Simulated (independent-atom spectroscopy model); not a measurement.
# X-ray reflectivity of CaF₂ / SiC / TiO₂ / GaAs / Si

Calculated: specular X-ray reflectivity by Parratt recursion with Névot-Croce roughness and Henke factors; no beam divergence or background; θ is the grazing angle of incidence, not 2θ. Photon energy 6930.3 eV; layers from the top.

| layer | density (g/cm³) | thickness (nm) | roughness of its top (nm) |
| --- | --- | --- | --- |
| CaF₂ | 2.84 | 26.2 | 0.57 |
| SiC | 2.95 | 40.6 | 0.6 |
| TiO₂ | 3.67 | 2.31 | 0.32 |
| GaAs | 5.09 | 1.99 | 0.34 |
| Si | 2.33 | substrate | 0.38 |

(θ (°), log₁₀ R): (0.070, -0.01), (0.090, -0.01), (0.110, -0.02), (0.130, -0.02), (0.150, -0.03), (0.170, -0.03), (0.190, -0.04), (0.210, -0.05), (0.230, -0.06), (0.250, -0.08), (0.270, -0.13), (0.290, -0.44), (0.310, -0.68), (0.330, -0.77), (0.350, -1.25), (0.370, -1.18), (0.390, -1.38), (0.410, -1.91), (0.430, -1.33), (0.450, -2.14), (0.470, -1.79), (0.490, -1.56), (0.510, -2.52), (0.530, -2.11), (0.550, -1.84), (0.570, -2.77), (0.590, -2.36), (0.610, -1.97), (0.630, -2.54), (0.650, -2.92), (0.670, -2.18), (0.690, -2.46), (0.710, -4.46), (0.730, -2.50), (0.750, -2.50), (0.770, -3.86), (0.790, -2.83), (0.810, -2.53), (0.830, -3.07), (0.850, -3.66), (0.870, -2.77), (0.890, -2.94), (0.910, -5.30), (0.930, -3.11), (0.950, -2.94), (0.970, -3.72), (0.990, -3.63), (1.010, -3.03), (1.030, -3.29), (1.050, -5.41), (1.070, -3.38), (1.090, -3.28), (1.110, -4.22), (1.130, -3.83), (1.150, -3.32), (1.170, -3.66), (1.190, -5.10), (1.210, -3.55), (1.230, -3.49), (1.250, -4.40)

The reflectivity stays below one half from 0.29° on. Away from its ends the grid shows 14 minima deeper than 0.02 in log₁₀ R, and log₁₀ R is -4.4 at 1.25°. Above the critical angle this step would barely resolve the fastest fringes.
